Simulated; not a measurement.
Question: Name crystals whose computed values (r²SCAN in a plane-wave PAW code) fall in these windows: HSE06 gap (eV) 1.4 to 2.0; electron conductivity mass (mₑ) 0.12 to 0.15; B₀ by P(V) fit (GPa) 22 to 28.

Answer: 

| crystal | HSE06 gap (eV) | electron conductivity mass (mₑ) | B₀ by P(V) fit (GPa) |
|---|---|---|---|
| CdIn2Te4, I-4 (Cd on 2a, In on 2b, In on 2d, Te on 8g) | 1.66 | 0.13 | 25.4 |
Others may fit too.

Standing as an ambient phase not checked: CdIn2Te4, I-4 (Cd on 2a, In on 2b, In on 2d, Te on 8g). The cell was relaxed under the symmetry of its start. Spin–orbit coupling is left out wherever it is not named.

Potentials: the later of the program's two PAW sets.
